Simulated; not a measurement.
Given:

GaN (zinc blende, F-43m), a = 4.4552 Å, b = 4.4552 Å, c = 4.4552 Å, α = 90.00°, β = 90.00°, γ = 90.00°; the cell used has 2 atoms.

This is the LDA-relaxed structure.

Q: All from LDA (plane waves, PAW), unless another level is named. Estimate the static dielectric constant ε0 (ions relaxed, cell fixed).

A: 10.1.

Q: And the electronic dielectric constant ε∞ (DFPT)?

A: 5.76.

The LDA relaxation kept the symmetry of its start; phonons on a q-mesh show no instability. Scalar-relativistic: spin–orbit coupling is off unless named, which matters more the heavier the elements.

Potentials: the earlier of the program's two PAW sets. The files were generated under PBE; for other functionals the program regenerates the frozen cores, and for LDA and PBEsol the local potential too.
